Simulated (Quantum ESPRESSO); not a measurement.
Field gradients of BiClO from the PAW reconstruction of the field gradient on a scalar-relativistic PBE ground state (a modified build of Quantum ESPRESSO, JTH datasets), 25 Ha, k-mesh 6×6×3 through Γ:

```yaml
crystal:
  lattice:
    - [3.89340, 0.00000, 0.00000]
    - [0.00000, 3.89340, 0.00000]
    - [0.00000, 0.00000, 7.49319]
  atoms:
    - { symbol: Bi, position: [0.00000, 0.50000, 0.83230] }
    - { symbol: Bi, position: [0.50000, 0.00000, 0.16770] }
    - { symbol: Cl, position: [0.50000, 0.00000, 0.65358] }
    - { symbol: Cl, position: [0.00000, 0.50000, 0.34642] }
    - { symbol: O, position: [0.00000, 0.00000, 0.00000] }
    - { symbol: O, position: [0.50000, 0.50000, 0.00000] }
```
The geometry is a computed Materials Project entry, not a measured one. It is BiClO in P4/nmm; whether this form has been observed was not checked. Stability against distortions was not tested. Forces on the atoms reach 0.29 eV/Å at this level.

Vzz is the sum of three terms, each taken along its main axis: the smooth valence density, the ions (nucleus and frozen core) with the augmentation charges of all other spheres, and the all-electron minus smooth density in the atom's own sphere. The split hangs on the datasets.  Cores are frozen. Against all-electron runs on small test molecules, this scheme's |Vzz| missed by −3 to −9 % on Cl, −2 to +6 % on O. Bi had no test against all-electron runs. Spin–orbit coupling is left out, a limit on Bi.

```
site             smooth valence density  ions and other spheres  own sphere  Vzz (a.u.)
---------------  ----------------------  ----------------------  ----------  ----------
Bi (atoms 1, 2)                   0.090                  -0.091           ?           ?
Cl (atoms 3, 4)                  -0.093                   0.067           ?           ?
O (atoms 5, 6)                    0.163                  -0.174           ?           ?
```

### Question
Some entries are withheld; supply them.

### Answer

- Bi (atoms 1, 2), own sphere: -1.137
- Bi (atoms 1, 2), Vzz (a.u.): -1.138
- Cl (atoms 3, 4), own sphere: -0.330
- Cl (atoms 3, 4), Vzz (a.u.): -0.356
- O (atoms 5, 6), own sphere: -0.030
- O (atoms 5, 6), Vzz (a.u.): -0.041
